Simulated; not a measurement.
SrCl2:
```xyz
3
Lattice="0.0000 3.4002 3.4002 3.4002 0.0000 3.4002 3.4002 3.4002 0.0000" Properties=species:S:1:pos:R:3 pbc="T T T"
Sr     0.0000     0.0000     0.0000
Cl     1.7001     1.7001     1.7001
Cl     5.1003     5.1003     5.1003
```

Relaxed with plane-wave PAW LDA. Indices refer to the conventional cell of Fm-3m, a = b = c = 6.8003 Å, α = β = γ = 90.00°.

Simulate the powder diffraction pattern (Cu Kα1, λ = 1.54056 Å; lines above 1 %) up to 2θ = 90°.

Simulated powder pattern, Cu Kα1, λ = 1.54056 Å (kinematic, ideal powder, no thermal factors, no anomalous dispersion; the 30 strongest lines at most, above 1 %, up to 2θ = 90°):

```csv
2θ (°),d (Å),I/Imax (%),hkl
22.63,3.926,76,(111)
37.37,2.404,100,(220)
44.13,2.050,39,(311)
53.88,1.700,16,(400)
59.17,1.560,16,(331)
60.87,1.521,1.0,(420)
67.41,1.388,32,(422)
72.11,1.309,12,(511)+(333)
79.70,1.202,10,(440)
84.15,1.149,12,(531)
```

The cell was relaxed with LDA under the symmetry of its start; phonons on a q-mesh show no instability.

Potentials: the later of the program's two PAW sets.
